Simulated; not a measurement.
Hf₂CO₂ as a free-standing sheet: computed properties

Hf$_{2}$CO$_{2}$:
```xyz
5
Lattice="3.2559 0.0000 0.0000 -1.6279 2.8197 0.0000 0.0000 0.0000 35.0000" Properties=species:S:1:pos:R:3 pbc="T T F"
O      0.0000     1.8798    15.2034
Hf     1.6279     0.9399    16.1242
C      0.0000     0.0000    17.5000
Hf     0.0000     1.8798    18.8758
O      1.6279     0.9399    19.7966
```
Free-standing layer in the xy plane with vacuum along z and no interaction between images.

Method: DFT-r²SCAN+D4 with PAW potentials. Lattice and atoms are relaxed at this level; other levels are named.

### Structure

* **In-plane lattice**: a = 3.256 Å
* **Distance between the outermost nuclei**: 4.59 Å

### Electronic structure

- Band gap: 1.27 eV (indirect)
- Valence-band maximum: at Γ
- Conduction-band minimum: at M
- Ionisation potential (Kohn–Sham): 5.42 eV
- Electron affinity (Kohn–Sham): 4.15 eV
- Electron effective mass, in the valley at M: 0.26 along x, 2.0 along y (mₑ)
- Hole effective mass, in the valley at Γ: band 1: 0.43 mₑ; band 2: 0.18 mₑ
- Electron effective mass with spin–orbit coupling, in the valley at M: 0.26 along x, 2.0 along y (mₑ)
- Hole effective mass with spin–orbit coupling, in the valley at Γ: 0.25 mₑ
- Gap with spin–orbit coupling: 1.23 eV
- HSE06 gap on the r²SCAN+D4 cell: 1.74 eV
- HSE06 ionisation potential: 5.75 eV

### Charges

- Bader charges: O -1.34, Hf +2.42, C -2.16 e

Space group P-3m1 (M2XT2 MXene (fcc sites)-type). The layer was typed in or built on a layer type; whether it exists free-standing was not checked. The r²SCAN+D4 relaxation kept the symmetry of its start; its stability against distortions is not shown here. No spin polarisation was allowed. Spin–orbit coupling is left out wherever it is not named.

Potentials: the later of the program's two PAW sets.
